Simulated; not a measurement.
An input:

Input:
```yaml
crystal:
  lattice:
    - [0.0, 5.7103293316, 7.0635598127]
    - [3.3403709959, 0.0, 7.0635598127]
    - [3.3403709959, 5.7103293316, 0.0]
  atoms:
    - { symbol: Cs, position: [0.6467600823, 0.6467600823, 0.3532399177] }
    - { symbol: Cs, position: [0.3532399177, 0.3532399177, 0.6467600823] }
    - { symbol: Pt, position: [0.5, 0.5, 0.0] }
    - { symbol: Pt, position: [0.0, 0.0, 0.5] }
    - { symbol: Pt, position: [0.0, 0.0, 0.0] }
    - { symbol: Se, position: [0.0566259354, 0.7214588773, 0.2785411227] }
    - { symbol: Se, position: [0.9433740646, 0.2785411227, 0.7214588773] }
    - { symbol: Se, position: [0.7214588773, 0.0566259354, 0.9433740646] }
    - { symbol: Se, position: [0.2785411227, 0.9433740646, 0.0566259354] }
kpoints:
  mp_grid: { grid: [5, 5, 5] }
hamiltonian:
  xc: r2scan
  pseudopotentials: { kind: paw }
scf:
  occupations: { method: gaussian, width: 0.01 }
relax:
  f_tol: 0.01
  max_steps: 60
  cell: { stress_tol: 0.008 }
output: { eigenvalues: true }
```

Problem. How many symmetry operations and irreducible k-points will the run report?

Solution. 8 operations, 27 of 125 k-points.

Problem. With a cutoff of 500 eV, how many plane waves at Γ?

Solution. 6817.

It took about 2.7 core-minutes (a rough figure) on shared server cores.

Space group Fmmm. The first step of the workflow began from a Materials Project structure, measured or hypothetical; the Crystallography Open Database copy checked does not list it. Its standing as an ambient phase is unchecked. Symmetry was held in the r²SCAN relaxation; its stability against distortions is not shown here. The run is not spin-polarised. Spin–orbit coupling is left out wherever it is not named.

Potentials: the later of the program's two PAW sets.

The program is a plane-wave DFT code.
